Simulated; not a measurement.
input.yaml

```yaml
crystal:
  lattice:
    - [-1.9632461011, 1.9632461011, 3.4140987661]
    - [1.9632461011, -1.9632461011, 3.4140987661]
    - [1.9632461011, 1.9632461011, -3.4140987661]
  atoms:
    - { symbol: Li, position: [0.75, 0.25, 0.5] }
    - { symbol: Li, position: [0.25, 0.75, 0.5] }
    - { symbol: Li, position: [0.5, 0.5, 0.0] }
    - { symbol: Pd, position: [0.0, 0.0, 0.0] }
basis:
  ecutwfc: 420
kpoints:
  mp_grid: { grid: [16, 16, 16] }
hamiltonian:
  xc: pbesol
scf:
  occupations: { method: gaussian, width: 0.1 }
output:
  forces: true
  stress: true
  eigenvalues: true
  populations: true
```

It can be run as
```bash
dft run input.yaml --threads 1 --pin off --backend cpu --events-out ev --progress --plain --runs-dir out  # memory cap (--max-ram) not shown
```

Method: DFT PBEsol, scalar-relativistic, plane waves, PAW.

From the run's log, abridged (iterations and final results):

```
SCF iter   1: F=—  HF=-7516.602810 eV  |F-HF|=—  |Δ(HF+E_count)|=         —  Δρ=3.83e-3  dr2=6.45e-3  ethr=1.77e-3  ⟨swp⟩=4.3  Hψ=27464  notcnv=0
SCF iter   2: F=—  HF=-7516.600567 eV  |F-HF|=—  |Δ(HF+E_count)|=   2.24e-3  Δρ=1.39e-3  dr2=5.66e-4  ethr=2.39e-5  ⟨swp⟩=2.9  Hψ=13758  notcnv=0
SCF iter   3: F=—  HF=-7516.600232 eV  |F-HF|=—  |Δ(HF+E_count)|=   3.35e-4  Δρ=6.50e-4  dr2=1.46e-4  ethr=2.10e-6  ⟨swp⟩=2.1  Hψ=9232  notcnv=0
SCF iter   4: F=—  HF=-7516.600172 eV  |F-HF|=—  |Δ(HF+E_count)|=   6.04e-5  Δρ=1.62e-4  dr2=2.36e-5  ethr=5.42e-7  ⟨swp⟩=2.5  Hψ=9325  notcnv=0
SCF iter   5: F=—  HF=-7516.600162 eV  |F-HF|=—  |Δ(HF+E_count)|=   9.63e-6  Δρ=4.04e-5  dr2=9.67e-7  ethr=8.74e-8  ⟨swp⟩=2.0  Hψ=7328  notcnv=0
SCF iter   6: F=-7516.600162 eV  HF=-7516.600162 eV  |F-HF|=1.08e-8  |Δ(HF+E_count)|=   2.08e-7  Δρ=8.70e-6  dr2=3.47e-8  ethr=3.70e-10  ⟨swp⟩=3.2  Hψ=22806  notcnv=0
SCF 1 converged in 6 iterations: F = -7516.600162 eV  dr2 = 3.47e-8
SCF converged after 6 iterations
Free energy (F): -7516.600162 eV
Harris-Foulkes:  -7516.600162 eV  (|F-HF|=1.08e-8)
Internal energy: -7516.594343 eV  (E = F + TS)
E sigma→0 (E₀):  -7516.597252 eV
Entropy (-TS):   -0.005819 eV (-1.455 meV/atom)
Fermi energy:    7.408246 eV
--- Per-component energies (eV) ---
  E_band       = -567.912324
  E_kinetic    = 585.741451
  E_local      = -3189.430419  (includes V_loc(G=0)·N_el)
  E_nonlocal   = 119.919487
  E_hartree    = 1268.217656
  E_xc         = -200.383672
  E_vxc        = -253.583796  (∫ρ·V_xc dr)
  E_paw        = -3744.872814  (= ΣΔE_a)
  E_vpaw       = -366.988397  (= ΣTr[D̂ρ^β])
  E_aug_tail   = 0.000298  (compensation charges beyond the density's cutoff)
  E_ewald      = -2356.088853
  E_core_change = 0.302524  (= ΣΔE_core)
  E_smearing   = -0.005819  (= −TS)
--- Forces (eV/Å), atoms counted from 1 ---
  atom   1  Li     0.00000000     0.00000000     0.00000000
  atom   2  Li     0.00000000     0.00000000     0.00000000
  atom   3  Li     0.00000000     0.00000000     0.00000000
  atom   4  Pd     0.00000000     0.00000000     0.00000000
--- Stress (GPa, compression-positive) ---
        3.587928       0.000000       0.000000
        0.000000       3.587928       0.000000
        0.000000       0.000000       3.345321
  P = ⅓ Tr σ = 3.5071 GPa (35.071 kbar)
--- Band table (eV; the first three rows and the last of 349) ---
  k-point 0: bands = ["-76.5309", "-42.3122", "-42.2907", "-42.2907", "-37.7514", "-37.3925", "-37.3577", "2.5266", "4.4140", "4.6292", "4.6292", "4.8777", "5.2048", "11.5112", "12.5466", "12.5466", "13.4640", "13.8712"]
  k-point 1: bands = ["-76.5309", "-42.3122", "-42.2909", "-42.2908", "-37.7510", "-37.3919", "-37.3584", "2.5848", "4.4348", "4.6277", "4.6282", "4.8823", "5.1735", "11.5971", "12.1990", "12.4724", "12.5557", "13.9004"]
  k-point 2: bands = ["-76.5309", "-42.3122", "-42.2914", "-42.2911", "-37.7500", "-37.3903", "-37.3606", "2.7575", "4.4984", "4.6235", "4.6300", "4.8851", "5.1029", "11.2514", "11.4475", "12.0560", "12.5700", "13.9836"]
  k-point 348: bands = ["-76.5309", "-42.3150", "-42.2911", "-42.2911", "-37.7436", "-37.3950", "-37.3598", "3.6560", "4.5338", "5.2022", "5.2022", "5.2920", "5.8555", "5.8719", "8.9781", "8.9781", "14.1513", "16.3325"]
--- Löwdin populations: 4 sites ---
  site symbol q [e]
     0     Li      2.9575
     1     Li      2.9575
     2     Li      2.7615
     3     Pd     17.7285
  spilling = 0.022039 (of n_electrons = 27.000000)
```

Self-consistency was reached.

Run time: the PBEsol single point behind this (4 atoms in its input) took 10 s (wall time) on one thread (processor not recorded). The program was a development build.
